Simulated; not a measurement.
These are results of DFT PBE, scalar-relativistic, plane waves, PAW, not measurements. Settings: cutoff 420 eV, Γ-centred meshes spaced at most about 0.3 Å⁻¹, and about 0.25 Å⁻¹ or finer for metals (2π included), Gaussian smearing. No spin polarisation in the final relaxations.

Each of these unrelaxed guesses is relaxed in cell and atoms within its symmetry. A guess keeps its type if space group and coordination stay and the shape of the cell changes little (axis ratios within about 15 %, angles within 6°); the volume may change.

1. LuP

Space group P3m1 (No. 156). a = 3.364 Å, b = 3.364 Å, c = 5.493 Å, α = 90.00°, β = 90.00°, γ = 120.00°
```
atom  site  symmetry       x       y       z
  Lu    1a       3m. 0.0000  0.0000  0.8206
   P    1c       3m. 0.6667  0.3333  0.9757
```

2. GeIrF6 (collinear spin from parallel moments)

Space group Fm-3m (No. 225). a = 7.548 Å, b = 7.548 Å, c = 7.548 Å, α = 90.00°, β = 90.00°, γ = 90.00°
| atom | site | symmetry | x | y | z |
| --- | --- | --- | --- | --- | --- |
| Ge | 4a | m-3m | 0.0000 | 0.0000 | 0.0000 |
| Ir | 4b | m-3m | 0.5000 | 0.0000 | 0.0000 |
| F | 24e | 4m.m | 0.2500 | 0.0000 | 0.0000 |

3. TeI4

Space group Cmmm (No. 65). a = 9.403 Å, b = 9.874 Å, c = 4.222 Å, α = 90.00°, β = 90.00°, γ = 90.00°
```csv
atom,site,symmetry,x,y,z
Te,2a,mmm,0.0000,0.0000,0.0000
I,4j,m2m,0.5000,0.6894,0.5000
I,4g,2mm,0.2852,0.0000,0.0000
```

4. In2Cu

Space group P-3m1 (No. 164). a = 3.317 Å, b = 3.317 Å, c = 6.020 Å, α = 90.00°, β = 90.00°, γ = 120.00°
| atom | site | symmetry | x | y | z |
| --- | --- | --- | --- | --- | --- |
| In | 2d | 3m. | 0.6667 | 0.3333 | 0.7606 |
| Cu | 1a | -3m. | 0.0000 | 0.0000 | 0.0000 |

Q: Which keep their type?

A: Guesses 2, 3 and 4 keep their type.

```json
{"guess": "1", "kept": "no", "start group": "P3m1", "end group": "P-6m2", "V start (Å³/atom)": "26.9", "V end": "22.0", "b/a and c/a, end over start": "-", "nearest neighbours start": "Lu 3, P 3", "nearest neighbours end": "Lu 6, P 6"}
{"guess": "2", "kept": "yes", "start group": "Fm-3m", "end group": "Fm-3m", "V start (Å³/atom)": "13.4", "V end": "15.8", "b/a and c/a, end over start": "1.00, 1.00", "nearest neighbours start": "F 2, Ge 6, Ir 6", "nearest neighbours end": "F 2, Ge 6, Ir 6"}
{"guess": "3", "kept": "yes", "start group": "Cmmm", "end group": "Cmmm", "V start (Å³/atom)": "39.2", "V end": "43.9", "b/a and c/a, end over start": "1.06, 1.02", "nearest neighbours start": "I 1/2, Te 6", "nearest neighbours end": "I 1/2, Te 6"}
{"guess": "4", "kept": "yes", "start group": "P-3m1", "end group": "P-3m1", "V start (Å³/atom)": "19.1", "V end": "21.4", "b/a and c/a, end over start": "1.00, 1.05", "nearest neighbours start": "Cu 6, In 3", "nearest neighbours end": "Cu 6, In 3"}
```

Neighbours count within 15 % of an atom's shortest distance; end groups are read at 0.02 Å (0.05 Å in metals).

No dispersion correction is applied, so the spacing and binding between layers, chains or molecules are poorly described (TeI4 Cmmm). These runs have no spin–orbit coupling, which can matter for I, Ir and Te. In GeIrF6 Fm-3m an odd number of electrons in the primitive cell allows no gap without spin; a larger cell or a magnetic state could open one. Cells relaxed within their symmetry can be saddle points.

In counts of neighbours, a slash parts the counts of unlike sites.

Cost: 4 of the runs behind this (PBE cell relaxation; inputs of 2 to 8 atoms) needed 62 s to 6.2 min of wall time each, on one thread of various AMD EPYC and Intel Xeon processors. Launch command: `dft run input.yaml --threads 1 --pin off --max-ram 2560MiB --backend cpu --events-out ev --progress --plain --runs-dir out`. The hosts were shared, so the times are rough. The program was a development build.
